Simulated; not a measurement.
A plane-wave DFT run (scalar-relativistic PAW potentials unless the input names others): input and command.

```yaml
crystal:
  lattice:
    - [3.9149099577, 0.0, 0.0]
    - [0.0, 3.9149099577, 0.0]
    - [0.0, 0.0, 3.9149099577]
  atoms:
    - { symbol: W, position: [0.0, 0.0, 0.0] }
    - { symbol: O, position: [0.0, 0.0, 0.5] }
    - { symbol: O, position: [0.0, 0.5, 0.0] }
    - { symbol: O, position: [0.5, 0.0, 0.0] }
basis:
  ecutwfc: 420
kpoints:
  mp_grid: { grid: [10, 9, 11] }
hamiltonian:
  xc: lda
scf:
  occupations: { method: gaussian, width: 0.05 }
  max_iter: 100
output:
  forces: true
  eigenvalues: true
  stress: true
```

```bash
dft run input.yaml --threads 1 --pin off --max-ram 1331MiB --backend cpu --events-out ev --progress --plain --runs-dir out
```

Abridged log:
```
Warning: crystal.symmetry: narrowed to the stabiliser of the k-point mesh — unitary ops 48 → 8; excluded 40 operations that carry a point of the 10×9×11 mesh (shift [0, 0, 0]) off the mesh (the run samples exactly the mesh kpoints.mp_grid names, as under crystal.symmetry.detect: false, and its converged state has the mesh's symmetry, not the crystal's; ε∞, the Born charges and the force constants of a linear response (`dielectric:` by the response, `phonons.method: dfpt`) are averaged over those of the crystal's operations that the state keeps within a tolerance, where `mesh_tensors`, `unavera ...
Basis set: ecut = 420 eV, 1189 PW (Γ)
Bands: 20, of which v1, the nominal top of the filled ones, is band 16 counted from 1 (15 counted from 0)
Symmetry: 8 space group operations
k-points: 180 of 990
SCF iter   1: F=—  HF=-11796.240347 eV  |F-HF|=—  |Δ(HF+E_count)|=         —  Δρ=2.12e-2  dr2=2.77e-1  ethr=1.77e-3  ⟨swp⟩=5.9  Hψ=17774  notcnv=0
SCF iter   2: F=—  HF=-11796.202120 eV  |F-HF|=—  |Δ(HF+E_count)|=   3.82e-2  Δρ=1.11e-2  dr2=6.75e-2  ethr=8.66e-4  ⟨swp⟩=2.5  Hψ=7381  notcnv=0
SCF iter   3: F=—  HF=-11796.189498 eV  |F-HF|=—  |Δ(HF+E_count)|=   1.26e-2  Δρ=2.39e-3  dr2=2.21e-3  ethr=2.11e-4  ⟨swp⟩=2.0  Hψ=5937  notcnv=0
SCF iter   4: F=—  HF=-11796.189102 eV  |F-HF|=—  |Δ(HF+E_count)|=   3.96e-4  Δρ=4.60e-4  dr2=1.81e-4  ethr=6.92e-6  ⟨swp⟩=3.0  Hψ=7397  notcnv=0
SCF iter   5: F=—  HF=-11796.189140 eV  |F-HF|=—  |Δ(HF+E_count)|=   3.75e-5  Δρ=1.63e-4  dr2=3.42e-5  ethr=5.64e-7  ⟨swp⟩=2.9  Hψ=6159  notcnv=0
SCF iter   6: F=—  HF=-11796.189152 eV  |F-HF|=—  |Δ(HF+E_count)|=   1.19e-5  Δρ=1.77e-4  dr2=2.12e-5  ethr=1.07e-7  ⟨swp⟩=2.0  Hψ=5095  notcnv=0
SCF iter   7: F=—  HF=-11796.189151 eV  |F-HF|=—  |Δ(HF+E_count)|=   4.64e-7  Δρ=9.45e-5  dr2=6.06e-6  ethr=6.62e-8  ⟨swp⟩=2.0  Hψ=5361  notcnv=0
SCF iter   8: F=-11796.189152 eV  HF=-11796.189152 eV  |F-HF|=1.39e-7  |Δ(HF+E_count)|=   7.01e-7  Δρ=9.82e-6  dr2=3.97e-8  ethr=3.13e-10  ⟨swp⟩=4.3  Hψ=16710  notcnv=0
SCF 1 converged in 8 iterations: F = -11796.189152 eV  dr2 = 3.97e-8
SCF converged after 8 iterations
Free energy (F): -11796.189152 eV
Harris-Foulkes:  -11796.189152 eV  (|F-HF|=1.39e-7)
Internal energy: -11796.189152 eV  (E = F + TS)
E sigma→0 (E₀):  -11796.189152 eV
Fermi energy:    4.841832 eV
--- Forces (eV/Å), atoms counted from 1 ---
  atom   1  W      0.00000000     0.00000000     0.00000000
  atom   2  O      0.00000000     0.00000000     0.00000000
  atom   3  O      0.00000000     0.00000000     0.00000000
  atom   4  O      0.00000000     0.00000000     0.00000000
--- Stress (GPa, compression-positive) ---
      -22.093256       0.000000       0.000000
        0.000000     -22.094134       0.000000
        0.000000       0.000000     -22.091971
  P = ⅓ Tr σ = -22.0931 GPa (-220.931 kbar)
```

One setting here is unusual or wrong in general: a mesh that breaks the symmetry (kpoints.mp_grid.grid: [10, 10, 10] → [10, 9, 11]). For this cell it did little harm to the result: the run converged in 8 SCF iterations (reference: 8) with an energy at zero smearing 0.01 meV/atom above the reference's, pressure -22.09 GPa, largest force 0.000 eV/Å, gap on the mesh 0.44 eV. The program drops the symmetry operations that the mesh breaks, which leaves more k-points to solve, 180 here. A reference run from the same start on usual settings converged with pressure -22.09 GPa, largest force 0.000 eV/Å, gap on the mesh 0.43 eV.

Timing: of two timed runs behind this (inputs of 4 atoms), the shorter needed 8.4 s of wall time and the longer 25 s, on one thread (processor not recorded). For example: LDA single point, 8.4 s. The program was a development build.
